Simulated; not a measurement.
Starting cell, ZnSnO3 (space group R-3):

```xyz
10
Lattice="2.6280 1.5173 4.6116 -2.6280 1.5173 4.6116 0.0000 -3.0346 4.6116" Properties=species:S:1:pos:R:3 pbc="T T T"
Zn     0.0000     0.0000     5.0430
Zn     0.0000     0.0000     8.7919
Sn     0.0000     0.0000     2.0529
Sn     0.0000     0.0000    11.7819
O     -1.0445    -1.5396     5.7759
O      1.0445     1.5396     8.0590
O      1.8556    -0.1348     5.7759
O     -1.8556     0.1348     8.0590
O     -0.8111     1.6744     5.7759
O      0.8111    -1.6744     8.0590
```

A phonon eigenvector at Γ is frozen into this cell: atom i moves by Q times the vector below, so Q is the largest atomic displacement, in Å. The cell is held.

```json
[
 {"atom": "Zn1", "x": "0.000", "y": "0.000", "z": "0.023"},
 {"atom": "Zn2", "x": "0.000", "y": "0.000", "z": "-0.023"},
 {"atom": "Sn3", "x": "0.000", "y": "0.000", "z": "0.023"},
 {"atom": "Sn4", "x": "0.000", "y": "0.000", "z": "-0.023"},
 {"atom": "O5", "x": "0.365", "y": "0.685", "z": "0.630"},
 {"atom": "O6", "x": "-0.365", "y": "-0.685", "z": "-0.630"},
 {"atom": "O7", "x": "-0.776", "y": "-0.026", "z": "0.630"},
 {"atom": "O8", "x": "0.776", "y": "0.026", "z": "-0.630"},
 {"atom": "O9", "x": "0.411", "y": "-0.659", "z": "0.630"},
 {"atom": "O10", "x": "-0.411", "y": "0.659", "z": "-0.630"}
]
```

All values below come from LDA (plane waves to 420 eV, PAW, scalar-relativistic). k mesh 8×8×8 (Γ-centred), Fermi-Dirac smearing 0.05 eV. Energies are smeared free energies. This structure of ZnSnO3 comes from the Materials Project and wasn't matched to a measured cell, so whether it has been observed is unchecked. ZnSnO3 was relaxed with its symmetry unable to fall. ΔE is measured from the undisplaced structure.

| Q (Å) | ΔE (meV/cell) |
|---|---|
| -0.180 | 811 |
| -0.150 | 566 |
| -0.120 | 364 |
| -0.090 | 206 |
| -0.060 | 92 |
| -0.030 | 23 |
| 0.000 | 0 |
| 0.030 | 24 |
| 0.060 | withheld |
| 0.090 | 215 |
| 0.120 | 385 |
| 0.150 | 606 |
| 0.180 | 880 |

Problem. Fit a polynomial form (powers 2, 3, 4) to the given rows and predict ΔE at Q = 0.060.

Solution. Least squares on the 12 given rows: ΔE = (25940)·Q² + (5931)·Q³ + (4866)·Q⁴, in meV/cell with Q in Å; root-mean-square residual 0.2 meV/cell. At 0.060 the fit gives 95 meV/cell; the calculation gives 95 meV/cell, the same to the digits shown. The quadratic term alone would give 93 meV/cell.

(For displaced atoms, the force is minus the slope of the energy, and its curvature is a force constant, which sets phonon frequencies.)
